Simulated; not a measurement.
Relaxation of RaTe (NiAs-type structure), step by step

Computed with an electronic-structure code (plane waves, PAW, 600 eV cutoff): LDA, scalar-relativistic, no spin polarisation, 4×4×4 k-mesh, Gaussian smearing of 0.05 eV; PAW files: the program's generated set soft_2.

This is a trial structure: the heavier alkaline earths' oxides and chalcogenides take the rock-salt structure.

```yaml
crystal:
  lattice:
    - [5.7963715162, 0.0, 0.0]
    - [-2.8981857581, 5.0198049829, 0.0]
    - [0.0, 0.0, 8.0787228317]
  atoms:
    - { symbol: Ra, position: [0.0, 0.0, 0.0] }
    - { symbol: Ra, position: [0.0, 0.0, 0.5] }
    - { symbol: Te, position: [0.3333333333, 0.6666666667, 0.25] }
    - { symbol: Te, position: [0.6666666667, 0.3333333333, 0.75] }
basis:
  ecutwfc: 600
  ecutrho_ratio: 5
kpoints:
  mp_grid: { grid: [4, 4, 4] }
hamiltonian:
  xc: lda
scf:
  occupations: { method: gaussian, width: 0.05 }
output:
  forces: true
  stress: true
  eigenvalues: true
relax:
  f_tol: 0.04
  max_steps: 40
  cell: { stress_tol: 0.4, fix: [volume] }
```

Launched as:
```sh
dft run input.yaml --threads 4 --pin off --max-ram 4096MiB --backend cpu --events-out ev --progress --plain --runs-dir out
```

Positions (Å) and forces (eV/Å) at the first step:

```xyz
4
Lattice="5.796 0.000 0.000 -2.898 5.020 0.000 0.000 0.000 8.079" Properties=species:S:1:pos:R:3:forces:R:3 pbc="T T T"
Ra    0.000    0.000    0.000    0.000    0.000    0.000
Ra    0.000    0.000    4.039    0.000    0.000    0.000
Te    0.000    3.347    2.020    0.000    0.000    0.000
Te    2.898    1.673    6.059    0.000    0.000    0.000
```

Question: Where does the relaxation end?

Answer: After 4 further evaluations the energy is 165.1 meV/atom lower and the largest force component 0.000 eV/Å; space group P6_3/mmc. The volume was held, and the pressure there is -4.7 GPa, so this isn't the equilibrium cell, whose volume is 44.5 against 58.8 Å³/atom here.
```xyz
4
Lattice="5.408 0.000 0.000 -2.704 4.684 0.000 0.000 0.000 9.280" Properties=species:S:1:pos:R:3 pbc="T T T"
Ra    0.000    0.000    0.000
Ra    0.000    0.000    4.640
Te    0.000    3.122    2.320
Te    2.704    1.561    6.960
```

The course:

```
step  E − E(end) (meV/atom)  largest force component (eV/Å)  P (GPa)  a (Å)  b (Å)  c (Å)  accepted
   1                 165.09                           0.000    -4.56  5.796  5.796  8.079       yes
   2                  72.02                           0.000    -4.59  5.658  5.658  8.477       yes
   3                  17.41                           0.000    -4.64  5.527  5.527  8.885       yes
   4                   0.03                           0.000    -4.71  5.408  5.408  9.280       yes
   5                   0.00                           0.000    -4.71  5.408  5.408  9.280       yes
```

Late in the path the plane-wave basis is renewed for the changed cell, which shifts energy and pressure at the same geometry (Pulay error), so rows before the renewal hold an offset.

Step 3 in full:

```xyz
4
Lattice="5.527 0.000 0.000 -2.764 4.787 0.000 0.000 0.000 8.885" Properties=species:S:1:pos:R:3:forces:R:3 pbc="T T T"
Ra    0.000    0.000    0.000    0.000    0.000    0.000
Ra    0.000    0.000    4.442    0.000    0.000    0.000
Te    0.000    3.191    2.221    0.000    0.000    0.000
Te    2.764    1.596    6.664    0.000    0.000    0.000
```

It ran for 40 s on 4 threads of Arm Neoverse N1, with other jobs on the host, peak memory 1.2 GiB.

These numbers lack spin–orbit coupling.
